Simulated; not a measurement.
Input file for the program:

Input:
```yaml
crystal:
  lattice:
    - [-6.2494111125, 6.2494111125, 2.4569327773]
    - [6.2494111125, -6.2494111125, 2.4569327773]
    - [6.2494111125, 6.2494111125, -2.4569327773]
  atoms:
    - { symbol: Ti, position: [0.3096892723, 0.5, 0.8096892723] }
    - { symbol: Ti, position: [0.6903107277, 0.5, 0.1903107277] }
    - { symbol: Ti, position: [0.5, 0.6903107277, 0.1903107277] }
    - { symbol: Ti, position: [0.5, 0.3096892723, 0.8096892723] }
    - { symbol: Ti, position: [0.1346552118, 0.8653447882, 0.0] }
    - { symbol: Ti, position: [0.8653447882, 0.1346552118, 0.0] }
    - { symbol: Ti, position: [0.8653447882, 0.8653447882, 0.7306895764] }
    - { symbol: Ti, position: [0.1346552118, 0.1346552118, 0.2693104236] }
    - { symbol: Si, position: [0.2490106478, 0.2490106478, 0.0] }
    - { symbol: Si, position: [0.7509893522, 0.7509893522, 0.0] }
    - { symbol: Si, position: [0.289893045, 0.0, 0.289893045] }
    - { symbol: Si, position: [0.710106955, 0.0, 0.710106955] }
    - { symbol: Si, position: [0.0, 0.710106955, 0.710106955] }
    - { symbol: Si, position: [0.0, 0.289893045, 0.289893045] }
    - { symbol: Si, position: [0.7052510115, 0.2947489885, 0.0] }
    - { symbol: Si, position: [0.2947489885, 0.7052510115, 0.0] }
    - { symbol: Si, position: [0.2947489885, 0.2947489885, 0.589497977] }
    - { symbol: Si, position: [0.7052510115, 0.7052510115, 0.410502023] }
    - { symbol: Si, position: [0.0935007985, 0.5, 0.5935007985] }
    - { symbol: Si, position: [0.9064992015, 0.5, 0.4064992015] }
    - { symbol: Si, position: [0.5, 0.9064992015, 0.4064992015] }
    - { symbol: Si, position: [0.5, 0.0935007985, 0.5935007985] }
    - { symbol: Ni, position: [0.6014367872, 0.1014367872, 0.2028735743] }
    - { symbol: Ni, position: [0.3985632128, 0.8985632128, 0.7971264257] }
    - { symbol: Ni, position: [0.1014367872, 0.8985632128, 0.5] }
    - { symbol: Ni, position: [0.8985632128, 0.1014367872, 0.5] }
    - { symbol: Ni, position: [0.8985632128, 0.3985632128, 0.7971264257] }
    - { symbol: Ni, position: [0.1014367872, 0.6014367872, 0.2028735743] }
    - { symbol: Ni, position: [0.3985632128, 0.6014367872, 0.5] }
    - { symbol: Ni, position: [0.6014367872, 0.3985632128, 0.5] }
kpoints:
  mp_grid: { grid: [9, 9, 9] }
hamiltonian:
  xc: r2scan
  pseudopotentials: { kind: paw }
scf:
  occupations: { method: gaussian, width: 0.05 }
relax:
  f_tol: 0.01
  max_steps: 60
  cell: { stress_tol: 0.015 }
output: { eigenvalues: true }
```

Output (shortened):

```
Pseudopotential: Ti, paw, valence charge 12
Pseudopotential: Si, paw, valence charge 4
Pseudopotential: Ni, paw, valence charge 18
Functional definition: r2SCAN
Crystal: 30 atoms, lattice volume = 383.823 Å³
Basis set: ecut = 500 eV, 9717 PW (Γ), exchange–correlation on 288×288×288 points (64 copies of the dense FFT grid, shifted against one another)
Bands: 178, of which v1, the nominal top of the filled ones, is band 148 counted from 1 (147 counted from 0)
Symmetry: 16 space group operations
Space group: I4/mmm (ITA 139), of the structure as read, at distance tolerance 7.3e-5 Å
k-points: 75 of 729
SCF 1 converged in 12 iterations: F = -75765.928688 eV  dr2 = 1.46e-8
relax step   1: F+E_penalty+E_count = -75765.92868774 eV  Δ(F+E_penalty+E_count) = +0.000e0 eV  max|allowed force component| = 1.418e-2 eV/Å  Δτ_max = 0.0000 Å  P = -0.012 GPa  Ω = 383.823 Å³  (12 SCF iters, dr2 threshold 1.00e-7 eV, accepted)
Crystal: 30 atoms, lattice volume = 383.802 Å³
SCF 2 converged in 9 iterations: F = -75765.928794 eV  dr2 = 2.10e-10
relax step   2: F+E_penalty+E_count = -75765.92879358 eV  Δ(F+E_penalty+E_count) = -1.058e-4 eV  max|allowed force component| = 6.548e-3 eV/Å  Δτ_max = 0.0008 Å  P = -0.005 GPa  Ω = 383.802 Å³  energy of the carried Pulay correction = +1.104e-5 eV  (9 SCF …
Crystal: 30 atoms, lattice volume = 383.802 Å³
SCF 3 converged in 7 iterations: F = -75765.928777 eV  dr2 = 1.84e-11
relax step   3: F+E_penalty+E_count = -75765.92877671 eV  Δ(F+E_penalty+E_count) = +1.687e-5 eV  max|allowed force component| = 6.551e-3 eV/Å  Δτ_max = 0.0000 Å  P = -0.005 GPa  Ω = 383.802 Å³  stress off target by 1.02e-2 GPa  SCF on the basis re-selected at …
SCF converged after 7 iterations
Stability not checked: this state was not tested for a lower state beside it, because too few of the mixer's solves of this state at the end of the SCF gave a …
Free energy (F): -75765.928777 eV
Harris-Foulkes:  -75765.928777 eV  (|F-HF|=4.37e-11)
Internal energy: -75765.909251 eV  (E = F + TS)
E sigma→0 (E₀):  -75765.919014 eV
Entropy (-TS):   -0.019526 eV (-0.651 meV/atom)
Fermi energy:    14.848980 eV
--- Per-component energies (eV) ---
  E_band       = -3832.337713
  E_kinetic    = 5080.285517
  E_local      = -46018.565916  (includes V_loc(G=0)·N_el)
  E_nonlocal   = 5507.127311
  E_hartree    = 20070.396932
  E_xc         = -2136.077695
  E_vxc        = -2762.651454  (∫ρ·V_xc dr)
  E_paw        = -28877.071415  (= ΣΔE_a)
  E_vpaw       = -5956.043963  (= ΣTr[D̂ρ^β])
  E_aug_tail   = 0.002805  (compensation charges beyond the density's cutoff)
  E_vtau       = 176.715060  (kinetic-family band-sum trace: ∫τ·v_τ [+ j·A + Jᵃ·Aᵃ] dr)
  E_ewald      = -29386.508522
  E_core_change = -5.498268  (= ΣΔE_core)
  E_smearing   = -0.019526  (= −TS)
  E_closure    =  0.000000  (closes the sum)
  Σ components = -75765.928777   (vs F -75765.928777, Δ=0.00e0)
--- Forces (eV/Å), atoms counted from 1 ---
  atom   1  Ti     0.00000000    -0.00006532     0.00000000
  atom   2  Ti     0.00000000     0.00006532     0.00000000
  atom   3  Ti     0.00006532     0.00000000     0.00000000
  atom   4  Ti    -0.00006532     0.00000000     0.00000000
  atom   5  Ti     0.00169085    -0.00169085     0.00000000
  atom   6  Ti    -0.00169085     0.00169085     0.00000000
  atom   7  Ti     0.00169085     0.00169085     0.00000000
  atom   8  Ti    -0.00169085    -0.00169085     0.00000000
  atom   9  Si     0.00000000     0.00000000    -0.00123808
  atom  10  Si     0.00000000     0.00000000     0.00123808
  atom  11  Si     0.00000000     0.00454284     0.00000000
  atom  12  Si     0.00000000    -0.00454284     0.00000000
  atom  13  Si    -0.00454284     0.00000000     0.00000000
  atom  14  Si     0.00454284     0.00000000     0.00000000
  atom  15  Si    -0.00098190     0.00098190     0.00000000
  atom  16  Si     0.00098190    -0.00098190     0.00000000
  atom  17  Si    -0.00098190    -0.00098190     0.00000000
  atom  18  Si     0.00098190     0.00098190     0.00000000
  atom  19  Si     0.00000000    -0.00631446     0.00000000
  atom  20  Si     0.00000000     0.00631446     0.00000000
  atom  21  Si     0.00631446     0.00000000     0.00000000
  atom  22  Si    -0.00631446     0.00000000     0.00000000
  atom  23  Ni    -0.00655116    -0.00655116     0.00000000
  atom  24  Ni     0.00655116     0.00655116     0.00000000
  atom  25  Ni     0.00655116    -0.00655116     0.00000000
  atom  26  Ni    -0.00655116     0.00655116     0.00000000
  atom  27  Ni     0.00655116     0.00655116     0.00000000
  atom  28  Ni    -0.00655116    -0.00655116     0.00000000
  atom  29  Ni    -0.00655116     0.00655116     0.00000000
  atom  30  Ni     0.00655116    -0.00655116     0.00000000
  max |Σ_I F_I| component: 1.73e-18 eV/Å
--- Stress (GPa, compression-positive) ---
       -0.010215       0.000000       0.000000
        0.000000      -0.010215       0.000000
        0.000000       0.000000       0.004408
  P = ⅓ Tr σ = -0.0053 GPa (-0.053 kbar)
--- Band table (eV; the first three rows and the last of 75) ---
  k-point 0: bands = ["-92.7376", "-92.7376", "-92.7376", "-92.7376", "-92.7235", "-92.7235", "-92.7235", "-92.7235", "-51.7578", "-51.7572", "-51.7566", "-51.7566", "-51.7426", "-51.7426", "-51.7422", "-51.7418", "-51.6821", "-51.6820", "-51.6820", …
  k-point 1: bands = ["-92.7376", "-92.7376", "-92.7376", "-92.7376", "-92.7235", "-92.7235", "-92.7235", "-92.7235", "-51.7578", "-51.7572", "-51.7566", "-51.7566", "-51.7426", "-51.7426", "-51.7421", "-51.7418", "-51.6821", "-51.6820", "-51.6820", …
  k-point 2: bands = ["-92.7376", "-92.7376", "-92.7376", "-92.7375", "-92.7235", "-92.7235", "-92.7235", "-92.7235", "-51.7578", "-51.7573", "-51.7566", "-51.7565", "-51.7426", "-51.7426", "-51.7421", "-51.7418", "-51.6821", "-51.6820", "-51.6820", …
  k-point 74: bands = ["-92.7376", "-92.7376", "-92.7376", "-92.7375", "-92.7235", "-92.7235", "-92.7235", "-92.7235", "-51.7575", "-51.7575", "-51.7569", "-51.7563", "-51.7428", "-51.7424", "-51.7420", "-51.7420", "-51.6822", "-51.6820", "-51.6820", …
--- Relaxed structure (2 steps of the walk, 2 accepted, 1 SCFs on fresh bases) ---
  F+E_penalty+E_count = -75765.92877671 eV   max|allowed force component| = 6.551e-3 eV/Å   (the final SCF, on the basis selected at the relaxed cell)
  cell:  # Å, volume = 383.8017 Å³
    - [-6.249012616149106, 6.249012616149106, 2.457107259265595]
    - [6.249012616149106, -6.249012616149106, 2.457107259265595]
    - [6.249012616149106, 6.249012616149106, -2.457107259265595]
  atoms:
    - { symbol: Ti, position: [0.30963316106376304, 0.5, 0.809633161063763] }
    - { symbol: Ti, position: [0.6903668389362371, 0.5000000000000001, 0.19036683893623696] }
    - { symbol: Ti, position: [0.5000000000000001, 0.6903668389362371, 0.19036683893623696] }
    - { symbol: Ti, position: [0.5, 0.30963316106376304, 0.809633161063763] }
    - { symbol: Ti, position: [0.13469835950586295, 0.8653016404941373, 0.0] }
    - { symbol: Ti, position: [0.8653016404941373, 0.13469835950586295, 0.0] }
    - { symbol: Ti, position: [0.8653016404941373, 0.8653016404941373, 0.7306032809882743] }
    - { symbol: Ti, position: [0.13469835950586287, 0.13469835950586287, 0.26939671901172574] }
    - { symbol: Si, position: [0.24899355911387788, 0.24899355911387788, 0.0] }
    - { symbol: Si, position: [0.7510064408861222, 0.7510064408861222, 0.0] }
    - { symbol: Si, position: [0.2899501239309757, 0.0, 0.2899501239309757] }
    - { symbol: Si, position: [0.7100498760690243, 0.0, 0.7100498760690243] }
    - { symbol: Si, position: [0.0, 0.7100498760690243, 0.7100498760690243] }
    - { symbol: Si, position: [0.0, 0.2899501239309757, 0.2899501239309757] }
    - { symbol: Si, position: [0.7052394779881426, 0.29476052201185765, 0.0] }
    - { symbol: Si, position: [0.29476052201185765, 0.7052394779881426, 0.0] }
    - { symbol: Si, position: [0.2947605220118575, 0.2947605220118575, 0.589521044023715] }
    - { symbol: Si, position: [0.7052394779881426, 0.7052394779881426, 0.41047895597628486] }
    - { symbol: Si, position: [0.09347947043248715, 0.5000000000000001, 0.5934794704324873] }
    - { symbol: Si, position: [0.906520529567513, 0.5000000000000001, 0.40652052956751294] }
    - { symbol: Si, position: [0.5000000000000001, 0.906520529567513, 0.40652052956751294] }
    - { symbol: Si, position: [0.5000000000000001, 0.09347947043248715, 0.5934794704324873] }
    - { symbol: Ni, position: [0.6014118171552321, 0.10141181715523231, 0.20282363431046443] }
    - { symbol: Ni, position: [0.39858818284476794, 0.8985881828447677, 0.7971763656895354] }
    - { symbol: Ni, position: [0.10141181715523231, 0.8985881828447677, 0.4999999999999999] }
    - { symbol: Ni, position: [0.8985881828447677, 0.10141181715523231, 0.4999999999999999] }
    - { symbol: Ni, position: [0.8985881828447677, 0.39858818284476794, 0.7971763656895354] }
    - { symbol: Ni, position: [0.10141181715523231, 0.6014118171552321, 0.20282363431046443] }
    - { symbol: Ni, position: [0.39858818284476794, 0.6014118171552322, 0.5] }
    - { symbol: Ni, position: [0.6014118171552322, 0.39858818284476794, 0.5] }
```

Cost: roughly 30 core-minutes on shared cores.

The workflow started from a Materials Project entry (that database holds measured and hypothetical structures alike); the Crystallography Open Database copy checked does not list it. Whether it is the stable phase at ambient conditions was not checked. The r²SCAN relaxation kept the symmetry of its start; its stability against distortions is not shown here. The run is not spin-polarised.

Potentials: the later of the program's two PAW sets.

The program is a plane-wave DFT code.
